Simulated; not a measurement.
Strain and the gap of AgScSe2 (ordering on rocksalt)

An ordered 4-atom cell of AgScSe2 on the rocksalt lattice (R-3m), relaxed with r2SCAN in a plane-wave code. Space group R-3m (No. 166), trigonal; conventional cell a = 3.931 Å, c = 19.746 Å, 22.02 Å³ an atom. Ag is surrounded by 6 Se at 2.88 Å; Sc is surrounded by 6 Se at 2.73 Å; Se is surrounded by 3 Sc at 2.73 Å and 3 Ag at 2.88 Å.

The axes x, y and z are those of this cell:
```
Ag Sc Se
1.0
     1.96538    1.13471    6.58209
    -1.96538    1.13471    6.58209
     0.00000   -2.26943    6.58209
Ag Sc Se
1 1 2
Direct
  0.00000 0.00000 0.00000
  0.50000 0.50000 0.50000
  0.24338 0.24338 0.24338
  0.75662 0.75662 0.75662
```

Unstrained: With PBE the valence top lies at T and the conduction bottom at F, 0.960 eV higher; the smallest vertical gap, at T, is 1.432 eV. r2SCAN gives an indirect gap of 1.304 eV, from T to F; the least direct gap is 1.784 eV at T. Meshes: PBE 8×8×8, r2SCAN 8×8×8. Strains are changes of length per length. After each strain the atoms were relaxed again with r2SCAN within the symmetry that the strain leaves, so tilts or polar shifts that break it weren't tested; points keep the names that they have in the unstrained zone. The cell comes from a prototype generator: it can be a known phase or a hypothetical one. Spin polarisation is off.

Changes of the least gap in eV (an overlap counts as a negative gap):
```csv
strain,volume change (%),space group,PBE,r2SCAN,"energy rise, r2SCAN (meV/atom)"
uniaxial +2.8 % along x,+2.8,C2/m,+0.016,+0.015,6.1
isotropic -0.5 % on every length,-1.5,R-3m,-0.037,-0.038,1.1
```

Uniaxial +2.8 % along x, other directions held. r2SCAN: the gap goes from 1.304 to 1.319 eV (+0.015 eV). Stress change with r2SCAN, compression positive: xx -3.07, yy -1.21, zz -1.26 GPa.

Isotropic -0.5 % on every length. r2SCAN: the gap goes from 1.304 to 1.266 eV (-0.038 eV). Stress change with r2SCAN, compression positive: xx +1.12, yy +1.12, zz +0.99 GPa. For r2SCAN, dE_g/d ln V = 2.5 eV over this step.

The runs are scalar-relativistic, without spin-orbit coupling.

Wall times with 4 atoms in the input: PBE single point (3 runs), 1.9 to 6.9 s each; r2SCAN single point (3 runs), 3.7 to 16 s each. They ran on 2 to 4 threads of Intel Xeon Platinum 8259CL (Skylake/Cascade Lake), where recorded. Launch command of the longest: `dft run input.yaml --threads 2 --pin off --max-ram 2211MiB --backend cpu --events-out ev --progress --plain --runs-dir out`. This isn't a like-for-like benchmark. Some hosts were shared, so the times are rough. The program was a development build.
